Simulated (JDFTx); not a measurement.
System: Mo2N(101) (I4_1/amd bulk; lattice of mp-27953, not re-optimised at this level), 1x1 cell of 12 atoms in 10 planes (Mo outermost, slab composition Mo8N4), area 19.19 Å² a face, 6.7 Å between the outermost planes in a cell 22.7 Å high; k mesh 6×6×1, Fermi width 0.01 Ha, no spin polarisation. Whether this polymorph is the ambient one wasn't checked.

Level of theory: PBE, GBRV ultrasoft potentials, plane waves to 20/100 Ha; code: JDFTx (a modified build). Vacuum. The outer atoms relax from bulk positions, keeping the cell's symmetry; the lattice is not PBE's own optimum in this code, and that strain can shift the moves by a few hundredths of an ångström. Input:

```
lattice \
  8.0418618042 -4.0209309021 0.0000000000 \
  0.0000000000 8.5202990928 0.0000000000 \
  0.0000000000 0.0000000000 42.8967830290
coords-type Lattice
ion Mo 0.4561107100 0.9122214200 -0.1467761200 1
ion Mo 0.7617887000 0.5235774000 -0.1054558750 1
ion Mo 0.0471950180 0.0943900360 -0.0598251030 0
ion Mo 0.3528730080 0.7057460160 -0.0185048580 0
ion Mo 0.6788226700 0.3576453400 0.0185048580 0
ion Mo 0.9845006600 0.9690013200 0.0598251030 0
ion Mo 0.2699069780 0.5398139560 0.1054558750 1
ion Mo 0.5755849680 0.1511699350 0.1467761200 1
ion N 0.2516528640 0.5033057280 -0.1033006110 1
ion N 0.5573308540 0.1146617080 -0.0619803670 0
ion N 0.4743648240 0.9487296480 0.0619803670 0
ion N 0.7800428140 0.5600856280 0.1033006110 1
ion-species pseudo/mo_pbe_v1.upf
ion-species pseudo/n_pbe_v1.2.upf
elec-cutoff 20 100
elec-ex-corr gga-PBE
coulomb-interaction Slab 001
coulomb-truncation-embed 0 0 0
kpoint-folding 6 6 1
elec-smearing Fermi 0.01
lcao-params 10
elec-n-bands 85
electronic-scf nIterations 100 energyDiffThreshold 1e-07
ionic-minimize nIterations 10 energyDiffThreshold 1e-5 knormThreshold 4e-4
dump-name vac.$VAR
dump End State Ecomponents EigStats BandEigs Forces ElecDensity IonicPositions Fillings Kpoints Dtot
```

**Question.** How far do the free atoms of the upper face move along the normal, and how much energy is released?

**Answer.** Mo (atom 8) -0.24 Å, N (atom 12) 0.10 Å, Mo (atom 7) -0.09 Å (positive: outward). The free energy falls by 0.910 eV per cell, 380 mJ/m².
